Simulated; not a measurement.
TiCo:
```yaml
crystal:
  lattice:
    - [2.98868, 0.00000, 0.00000]
    - [0.00000, 2.98868, 0.00000]
    - [0.00000, 0.00000, 2.98868]
  atoms:
    - { symbol: Ti, position: [0.00000, 0.00000, 0.00000] }
    - { symbol: Co, position: [0.50000, 0.50000, 0.50000] }
```

Relaxed with r²SCAN. The run started spin-polarised and ended ferrimagnetic, with a net moment of 0.89 μB per cell.

Problem. Which orbitals make up the states near the Fermi level in plane-wave PAW r²SCAN?

Solution. Within 0.5 eV of the Fermi level: Ti 3d 69 %, Co 3d 17 %, outside the projected shells 9 %. Projections are on Löwdin-orthogonalised atomic valence shells; empty p or d shells of many metals are not among them.

Problem. Tabulate the density of states.

Solution. States/eV per cell of 2 atoms, in 0.25 eV bins, energy from the Fermi level.

```csv
E (eV),total,Co 3d,Ti 3d,Ti 4s
-7.85,0.07,0.00,0.00,0.04
-7.60,0.11,0.00,0.00,0.06
-7.35,0.13,0.00,0.00,0.07
-7.10,0.16,0.00,0.00,0.08
-6.85,0.18,0.00,0.00,0.10
-6.60,0.21,0.00,0.00,0.11
-6.35,0.24,0.00,0.01,0.12
-6.10,0.27,0.01,0.01,0.13
-5.85,0.31,0.01,0.02,0.14
-5.60,0.35,0.02,0.03,0.15
-5.35,0.42,0.04,0.04,0.16
-5.10,0.57,0.10,0.07,0.16
-4.85,1.16,0.39,0.23,0.16
-4.60,1.20,0.49,0.25,0.13
-4.35,1.56,0.74,0.40,0.10
-4.10,2.39,1.54,0.46,0.18
-3.85,2.97,1.87,0.56,0.36
-3.60,2.33,1.53,0.44,0.20
-3.35,2.22,1.49,0.48,0.10
-3.10,3.94,2.89,0.81,0.08
-2.85,4.03,3.13,0.71,0.05
-2.60,4.62,3.82,0.59,0.05
-2.35,4.76,3.70,0.82,0.06
-2.10,2.88,1.83,0.81,0.07
-1.85,3.21,1.84,1.04,0.08
-1.60,4.24,2.80,1.02,0.12
-1.35,2.44,1.51,0.56,0.09
-1.10,1.41,0.73,0.38,0.08
-0.85,0.83,0.21,0.35,0.08
-0.60,0.83,0.18,0.40,0.07
-0.35,0.90,0.18,0.48,0.07
-0.10,1.11,0.19,0.70,0.06
0.15,1.27,0.20,0.92,0.03
0.40,2.12,0.33,1.63,0.01
0.65,1.88,0.30,1.37,0.01
0.90,1.93,0.39,1.44,0.02
1.15,5.63,2.61,2.82,0.05
1.40,3.87,1.30,2.43,0.04
1.65,3.63,1.08,2.37,0.03
1.90,2.12,0.49,1.47,0.03
2.15,1.62,0.22,1.28,0.03
2.40,3.07,0.38,2.57,0.04
2.65,4.75,0.56,4.04,0.05
2.90,1.32,0.13,1.04,0.04
3.15,0.74,0.06,0.54,0.04
3.40,0.53,0.04,0.35,0.04
3.65,0.46,0.03,0.27,0.04
3.90,0.67,0.03,0.36,0.12
4.15,0.81,0.03,0.40,0.16
4.40,1.11,0.03,0.54,0.26
4.65,0.88,0.03,0.35,0.18
```

Space group Pm-3m (CsCl type). Symmetry was held in the r²SCAN relaxation, as lowered by the spin order. Magnetic state: ferrimagnetic, chosen from 4 collinear starts compared on coarse meshes (ties went to the first, and starts can fall back to one state), not a proven ground state. Other orbital occupations within this spin state were not tried.

Potentials: the later of the program's two PAW sets.
